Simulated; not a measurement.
The elements of this relaxed trial crystal are hidden behind letters.

```
lattice vectors (Å)
  -1.4649    1.4649    5.2470
   1.4649   -1.4649    5.2470
   1.4649    1.4649   -5.2470
fractional positions
X 0.3676 0.3676 0.0000
X 0.6324 0.6324 0.0000
Z 0.0000 0.0000 0.0000
```

Level of theory: DFT PBE, scalar-relativistic, plane waves, PAW. Settings of the last relaxation (3-atom cell): 420 eV, 22×22×22 k points, Gaussian smearing of 0.10 eV, no spin polarisation.

- Space group: I4/mmm (No. 139)
- Conventional cell: a = 2.930 Å, c = 10.494 Å
- Volume per atom: 15.01 Å³
- Density: 13.68 g/cm³
- Energy over the elements: −0.29 eV/atom
- Gap on the 22×22×22 mesh of the 3-atom cell: 0 eV (a metal)

Energies are uncorrected and count from the elements' standard states at the same level.

Question: X is a d-block element of period 6 and Z is a p-block element of period 2. Which elements are they?

Answer: X = Hf, Z = N, so the formula is Hf2N. Density times volume gives a mean mass of 13.68 × 15.01/1.6605 = 123.7 u per atom, and this set has 123.7 u. Among the elements that the hints allow, noble gases aside, only these give it. Hf has 4 N at 2.49 Å, 5 Hf at 2.78–2.93 Å and 4 Hf at 3.22 Å; around N lie 8 Hf at 2.49 Å and 4 N at 2.93 Å.

These runs have no spin–orbit coupling, which can matter for Hf. The cell is a metal run without spin; a magnetic state may lie lower. A structure relaxed within its symmetry needn't be a true minimum.

Wall time of the runs with 3 atoms in the input, where recorded: PBE single point, 3.7 s; PBE cell relaxation (2 runs), 63 s to 3.1 min each. They ran on one thread of Intel Xeon 6975P-C (Granite Rapids). Launch command: `dft run input.yaml --threads 1 --pin off --max-ram 2560MiB --backend cpu --events-out ev --progress --plain --runs-dir out`. Each time covers all that its run computed. The hosts were shared, so the times are rough. The program was a development build.
